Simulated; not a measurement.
According to PBE+D3(BJ) in a plane-wave PAW code, H in the hexagonal phase (P6_3/mmc; H on 4f) relaxes to a = 3.422 Å, c = 5.036 Å.

The Kohn–Sham gap is 8.64 eV (indirect). The valence maximum lies on the K–Γ line, 53 % of the way from K and the conduction minimum at Γ.

The PBE+D3(BJ) relaxation kept the symmetry of its start. The substance is a gas or liquid at ambient conditions; this is its low-temperature solid.

Potentials: the later of the program's two PAW sets.
